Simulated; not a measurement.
Input:

Input:
```yaml
crystal:
  lattice:
    - [4.4381826454, 0.0, 0.0]
    - [0.0, 4.4381826454, 0.0]
    - [0.0, 0.0, 9.9627427068]
  atoms:
    - { symbol: La, position: [0.0, 0.5, 0.2499157038] }
    - { symbol: La, position: [0.5, 0.0, 0.7500842962] }
    - { symbol: Ga, position: [0.0, 0.0, 0.5] }
    - { symbol: Ga, position: [0.5, 0.5, 0.5] }
    - { symbol: Ga, position: [0.0, 0.5, 0.8787570348] }
    - { symbol: Ga, position: [0.5, 0.0, 0.1212429652] }
    - { symbol: Pd, position: [0.0, 0.0, 0.0] }
    - { symbol: Pd, position: [0.5, 0.5, 0.0] }
    - { symbol: Pd, position: [0.0, 0.5, 0.6279449976] }
    - { symbol: Pd, position: [0.5, 0.0, 0.3720550024] }
kpoints:
  mp_grid: { grid: [9, 9, 4] }
  band_path:
    path:
      - [[0.0, 0.0, 0.0], [0.0, 0.5, 0.0], [0.5, 0.5, 0.0], [0.0, 0.0, 0.0], [0.0, 0.0, 0.5], [0.0, 0.5, 0.5], [0.5, 0.5, 0.5], [0.0, 0.0, 0.5]]  # Γ-X-M-Γ-Z-R-A-Z
      - [[0.0, 0.5, 0.0], [0.0, 0.5, 0.5]]  # X-R
      - [[0.5, 0.5, 0.0], [0.5, 0.5, 0.5]]  # M-A
    npoints: 12
hamiltonian:
  xc: r2scan
  pseudopotentials: { kind: paw }
scf:
  n_extra_bands: 20
  convergence: { dr2_threshold: 0.0000000001 }
  occupations: { method: gaussian, width: 0.1 }
checkpoint: { write: metal.run }
output:
  forces: true
  stress: true
  eigenvalues: true
  cutoff_correction: 700 eV
  dos:
    e_range: [-15.0, 12.0]
    de: 0.05
    nscf_kmesh: { grid: [14, 14, 7] }
    projected: { site_lists: { cell: [Ga, La, Pd] } }
```

Output (shortened):

```
La: projections on atomic orbitals take those of the free atom [Kr 4d10] 4f0 5s2 5p6 5d1 6s2, of charge +0.00 (hamiltonian.pseudopotentials.projection_atoms) …
Pseudopotential: La, paw, valence charge 11
Pseudopotential: Ga, paw, valence charge 13
Pseudopotential: Pd, paw, valence charge 18
Functional definition: r2SCAN
Crystal: 10 atoms, lattice volume = 196.241 Å³
Basis set: ecut = 500 eV, 4985 PW (Γ), exchange–correlation on 144×144×300 points (64 copies of the dense FFT grid, shifted against one another)
Bands: 93, of which v1, the nominal top of the filled ones, is band 73 counted from 1 (72 counted from 0)
Symmetry: 16 space group operations
Space group: P4/nmm (ITA 129), of the structure as read, at distance tolerance 5.8e-5 Å
k-points: 45 of 324
SCF iter   1: F=—  HF=-55642.087279 eV  |F-HF|=—  |Δ(HF+E_count)|=         —  Δρ=1.36e-2  dr2=6.16e-1  dr2_τ=6.54e-2  ethr=1.77e-3  ⟨swp⟩=5.6  Hψ=14779  notcnv=0  defer=9
preconditioner: auto → Kerker (q_TF=auto, 2.597 Å⁻¹)
SCF iter   2: F=—  HF=-55642.183232 eV  |F-HF|=—  |Δ(HF+E_count)|=   9.60e-2  Δρ=6.55e-3  dr2=1.55e-1  dr2_τ=5.73e-3  ethr=4.22e-4  ⟨swp⟩=3.1  Hψ=7623  notcnv=0  defer=566
SCF iter   3: F=—  HF=-55642.161484 eV  |F-HF|=—  |Δ(HF+E_count)|=   2.17e-2  Δρ=3.07e-3  dr2=5.26e-2  dr2_τ=8.39e-4  ethr=1.06e-4  ⟨swp⟩=2.9  Hψ=6194  notcnv=0  defer=566
SCF iter   4: F=—  HF=-55642.153654 eV  |F-HF|=—  |Δ(HF+E_count)|=   7.83e-3  Δρ=1.07e-3  dr2=3.59e-3  dr2_τ=9.41e-5  ethr=3.60e-5  ⟨swp⟩=2.6  Hψ=5995  notcnv=0  defer=566
SCF iter   5: F=—  HF=-55642.153747 eV  |F-HF|=—  |Δ(HF+E_count)|=   9.30e-5  Δρ=5.39e-4  dr2=9.26e-4  dr2_τ=4.41e-5  ethr=2.46e-6  ⟨swp⟩=2.1  Hψ=6549  notcnv=0  defer=567
SCF iter   6: F=—  HF=-55642.153608 eV  |F-HF|=—  |Δ(HF+E_count)|=   1.39e-4  Δρ=2.44e-4  dr2=2.12e-4  dr2_τ=1.17e-5  ethr=6.34e-7  ⟨swp⟩=2.0  Hψ=6760  notcnv=0  defer=567
SCF iter   7: F=—  HF=-55642.153643 eV  |F-HF|=—  |Δ(HF+E_count)|=   3.47e-5  Δρ=8.23e-5  dr2=3.44e-5  dr2_τ=1.51e-6  ethr=1.45e-7  ⟨swp⟩=2.0  Hψ=6121  notcnv=0  defer=567
SCF iter   8: F=—  HF=-55642.153641 eV  |F-HF|=—  |Δ(HF+E_count)|=   1.62e-6  Δρ=2.95e-5  dr2=3.09e-6  dr2_τ=3.46e-8  ethr=2.35e-8  ⟨swp⟩=2.0  Hψ=6252  notcnv=0  defer=567
SCF iter  14: F=-55642.153612 eV  HF=-55642.153612 eV  |F-HF|=1.09e-10  |Δ(HF+E_count)|=  1.60e-10  Δρ=2.04e-7  dr2=7.80e-11  dr2_τ=3.68e-12  ethr=1.00e-12  ⟨swp⟩=9.8  Hψ=18968  notcnv=0
SCF 1 converged in 14 iterations: F = -55642.153612 eV  dr2 = 7.80e-11
NSCF: frozen V_eff on 111 k-points
NSCF: frozen V_eff on 144 k-points
SCF converged after 14 iterations
Free energy (F): -55642.153612 eV
Harris-Foulkes:  -55642.153612 eV  (|F-HF|=1.09e-10)
Internal energy: -55642.120266 eV  (E = F + TS)
E sigma→0 (E₀):  -55642.136939 eV
Entropy (-TS):   -0.033347 eV (-3.335 meV/atom)
Estimated correction to a cutoff of 700 eV: -0.026848 eV
Fermi energy:    13.991540 eV
--- Per-component energies (eV) ---
  E_band       = -1056.055463
  E_kinetic    = 2910.029696
  E_local      = -18242.034632  (includes V_loc(G=0)·N_el)
  E_nonlocal   = 2753.117940
  E_hartree    = 8062.608605
  E_xc         = -1160.277223
  E_vxc        = -1500.472673  (∫ρ·V_xc dr)
  E_paw        = -33970.267565  (= ΣΔE_a)
  E_vpaw       = -3202.425049  (= ΣTr[D̂ρ^β])
  E_aug_tail   = 0.000264  (compensation charges beyond the density's cutoff)
  E_vtau       = 100.511358  (kinetic-family band-sum trace: ∫τ·v_τ [+ j·A + Jᵃ·Aᵃ] dr)
  E_ewald      = -15991.013749
  E_core_change = -4.283601  (= ΣΔE_core)
  E_smearing   = -0.033347  (= −TS)
  E_closure    =  0.000000  (closes the sum)
  Σ components = -55642.153612   (vs F -55642.153612, Δ=0.00e0)
  [band-id]    e_kinetic+e_local+e_nonlocal+2·e_hartree+e_vxc+e_vpaw+e_augmentation_tail+e_vtau = -1056.055886   (vs E_band -1056.055463, Δ=-4.23e-4)
--- Forces (eV/Å), atoms counted from 1 ---
  atom   1  La     0.00000000     0.00000000    -0.00049875
  atom   2  La     0.00000000     0.00000000     0.00049875
  atom   3  Ga     0.00000000     0.00000000     0.00000000
  atom   4  Ga     0.00000000     0.00000000     0.00000000
  atom   5  Ga     0.00000000     0.00000000    -0.00133623
  atom   6  Ga     0.00000000     0.00000000     0.00133623
  atom   7  Pd     0.00000000     0.00000000     0.00000000
  atom   8  Pd     0.00000000     0.00000000     0.00000000
  atom   9  Pd     0.00000000     0.00000000    -0.00022784
  atom  10  Pd     0.00000000     0.00000000     0.00022784
  max |Σ_I F_I| component: 1.39e-17 eV/Å
--- Stress (GPa, compression-positive) ---
       -0.005829       0.000000       0.000000
        0.000000      -0.005829       0.000000
        0.000000       0.000000       0.002665
  P = ⅓ Tr σ = -0.0030 GPa (-0.030 kbar)
--- Band table (eV; the first three rows and the last of 45) ---
  k-point 0: bands = ["-73.2409", "-73.2409", "-73.1426", "-73.1362", "-38.1369", "-38.1352", "-38.1311", "-38.1311", "-38.1299", "-38.1299", "-38.0706", "-38.0706", "-38.0514", "-38.0411", "-38.0195", "-38.0195", "-19.9374", "-19.9357", "-3.3542", "-3.2928", …
  k-point 1: bands = ["-73.2409", "-73.2409", "-73.1426", "-73.1362", "-38.1369", "-38.1352", "-38.1311", "-38.1311", "-38.1299", "-38.1299", "-38.0707", "-38.0707", "-38.0514", "-38.0411", "-38.0195", "-38.0195", "-19.9371", "-19.9359", "-3.3456", "-3.3020", …
  k-point 2: bands = ["-73.2409", "-73.2409", "-73.1426", "-73.1362", "-38.1369", "-38.1352", "-38.1311", "-38.1311", "-38.1299", "-38.1299", "-38.0707", "-38.0707", "-38.0514", "-38.0410", "-38.0195", "-38.0195", "-19.9367", "-19.9363", "-3.3266", "-3.3217", …
  k-point 44: bands = ["-73.2409", "-73.2409", "-73.1395", "-73.1393", "-38.1359", "-38.1358", "-38.1318", "-38.1318", "-38.1303", "-38.1302", "-38.0763", "-38.0748", "-38.0461", "-38.0458", "-38.0165", "-38.0150", "-19.9192", "-19.9192", "-3.3238", …
```

Cost: very roughly 10 core-minutes on shared cores.

The workflow started from a Materials Project entry (that database holds measured and hypothetical structures alike); the Crystallography Open Database copy checked does not list it. Its standing as an ambient phase is unchecked. Symmetry was held in the r²SCAN relaxation; its stability against distortions is not shown here. The run is not spin-polarised. Spin–orbit coupling is left out wherever it is not named.

Potentials: the later of the program's two PAW sets.

The program is a plane-wave DFT code.
